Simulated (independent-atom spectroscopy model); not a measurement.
Simulated ion backscattering from a thin film (Rutherford cross sections with L'Ecuyer screening, mean atomic weights, no energy loss or resonances); ideal resolution, and atoms about as light as the ion give no peak. Conditions: 3 MeV ⁷Li ions, scattering angle 170°.

Task: Which composition gives this spectrum?

```
energy (keV)  relative intensity
         922                 1.8
        2497                59.2
        2623               100.0
```

In this model the signal per atom, relative to the largest, is 0.0184 for the peak at 922, 0.592 for the peak at 2497, 1.00 for the peak at 2623.

A. EuMgPb
B. Eu₂Mg₃Pb
C. Eu₂Mg₃Pb₃
D. Eu₂Mg₂Pb

Result: A. Assignments: 922 Mg, 2497 Eu, 2623 Pb. Intensity over signal per atom gives Mg 1.8/0.0184 ≈ 100, Eu 59.2/0.592 ≈ 100, Pb 100.0/1.00 ≈ 100, in the ratio 1 : 1 : 1.
